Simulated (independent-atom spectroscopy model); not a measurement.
X-ray reflectivity of CuO / LiNbO₃ / Al / Al₂O₃

Model calculation of the specular X-ray reflectivity by Parratt recursion with Névot-Croce roughness and Henke factors; no beam divergence or background; θ is the grazing angle of incidence, not 2θ. Photon energy 6930.3 eV; layers from the top.

```csv
layer,density (g/cm³),thickness (nm),roughness of its top (nm)
CuO,5.73,13,0.98
LiNbO₃,3.98,8.64,0.55
Al,2.35,2.87,0.53
Al₂O₃,3.95,substrate,0.33
```

(θ (°), log₁₀ R): (0.100, -0.01), (0.150, -0.01), (0.200, -0.01), (0.250, -0.02), (0.300, -0.03), (0.350, -0.14), (0.400, -0.32), (0.450, -1.03), (0.500, -1.45), (0.550, -1.70), (0.600, -2.75), (0.650, -1.93), (0.700, -1.76), (0.750, -2.09), (0.800, -3.24), (0.850, -3.11), (0.900, -2.72), (0.950, -3.09), (1.000, -4.17), (1.050, -3.17), (1.100, -2.97), (1.150, -3.23), (1.200, -4.05), (1.250, -4.11), (1.300, -3.72), (1.350, -3.90), (1.400, -4.66), (1.450, -4.68), (1.500, -4.30), (1.550, -4.46), (1.600, -5.10), (1.650, -5.16), (1.700, -4.87), (1.750, -5.06), (1.800, -5.58), (1.850, -5.36), (1.900, -5.15), (1.950, -5.25), (2.000, -5.36), (2.050, -5.28), (2.100, -5.29), (2.150, -5.59), (2.200, -6.20), (2.250, -5.92), (2.300, -5.57), (2.350, -5.47), (2.400, -5.44), (2.450, -5.42), (2.500, -5.45), (2.550, -5.58)

The reflectivity stays below one half from 0.4° on. Away from its ends the grid shows 9 minima deeper than 0.02 in log₁₀ R, and log₁₀ R is -5.6 at 2.55°.
